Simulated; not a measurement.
Relaxation of ScIn

All numbers below come from DFT PBEsol, scalar-relativistic, plane waves, PAW. (420 eV cutoff, 14×14×10 k-mesh, Gaussian smearing of 0.10 eV, collinear spin)

What was changed: biaxial strain in the a-b plane, c and atoms relaxed: -1.0 %.

Input:

```yaml
crystal:
  lattice:
    - [3.140289291, 0.0, 0.0]
    - [0.0, 3.140289291, 0.0]
    - [0.0, 0.0, 4.3118342504]
  atoms:
    - { symbol: Sc, position: [0.0, 0.0, 0.0], spin: 0.29 }
    - { symbol: In, position: [0.5, 0.5, 0.5] }
basis:
  ecutwfc: 420
kpoints:
  mp_grid: { grid: [14, 14, 10] }
hamiltonian:
  xc: pbesol
scf:
  occupations: { method: gaussian, width: 0.1 }
output:
  forces: true
  stress: true
  eigenvalues: true
  populations: true
magnetization:
  spin_polarized: true
relax:
  adjacent_minimum: "off"
  f_tol: 0.008
  max_steps: 40
  cell: { stress_tol: 0.05, fix: [a, b, gamma] }
```

F is the free energy. Steps run on the plane waves of an earlier cell, but the last one, and at times one on the way, on a freshly chosen basis, so a repeated geometry can differ a little in energy. The held parts of the cell keep their stress, so P needn't end at zero.

Steps:

```csv
step,F − F(1) (eV),largest force component (eV/Å),V (Å³/atom),P (GPa)
1,0.0000,0.000,21.260,1.01
2,-0.0002,0.000,21.359,0.63
3,-0.0002,0.000,21.336,0.72
4,-0.0002,0.000,21.336,0.72
```

Relaxed structure:

```xyz
2
Lattice="3.1403 0.0000 0.0000 0.0000 3.1403 0.0000 0.0000 0.0000 4.3272" Properties=species:S:1:pos:R:3 pbc="T T T"
Sc    0.0000    0.0000    0.0000
In    1.5701    1.5701    2.1636
```

Symmetry: P4/mmm, No. 123, tetragonal system. The conventional cell has a = 3.140 Å, b = 3.140 Å, c = 4.327 Å, α = 90.00°, β = 90.00°, γ = 90.00°. Sc (site symmetry 4/mmm) has 8 In at 3.10 Å and 4 Sc at 3.14 Å as nearest neighbours. In (site symmetry 4/mmm) is surrounded by 8 Sc at 3.10 Å and 4 In at 3.14 Å.

The run converged. The run took about 70 core-seconds.